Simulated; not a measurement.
```yaml
crystal:
  lattice:
    - [-2.0749074513, 2.0749074513, 3.4030615783]
    - [2.0749074513, -2.0749074513, 3.4030615783]
    - [2.0749074513, 2.0749074513, -3.4030615783]
  atoms:
    - { symbol: Ac, position: [0.0, 0.0, 0.0] }
    - { symbol: C, position: [0.406, 0.406, 0.0] }
    - { symbol: C, position: [0.594, 0.594, 0.0] }
basis:
  ecutwfc: 600
  ecutrho_ratio: 5
kpoints:
  mp_grid: { grid: [6, 6, 6] }
hamiltonian:
  xc: pbe
scf:
  occupations: { method: gaussian, width: 0.05 }
output:
  forces: true
  stress: true
  eigenvalues: true
```

Task: What does this input ask for?

Result: It asks for a single-point calculation of AcC2 with PBE (scalar-relativistic), a cutoff of 600 eV (density cutoff 5 times that), a Γ-centred 6×6×6 mesh and Gaussian smearing of 0.05 eV, without spin polarisation. Forces, stress and eigenvalues are wanted.

Task: How large is the problem?

Result: 29 valence electrons, 1945 plane waves at Γ, 16 symmetry operations and 30 irreducible k-points; it took 7 SCF iterations in all.

The structure was built from a prototype; whether the compound forms in it isn't claimed.

Timing: a run of the PBE single point behind this (3 atoms in its input) took 1.6 s of wall time on 2 threads of Intel Xeon 6975P-C (Granite Rapids), with a peak memory of 0.54 GiB. The host was shared, so the time is rough. The program was a development build.
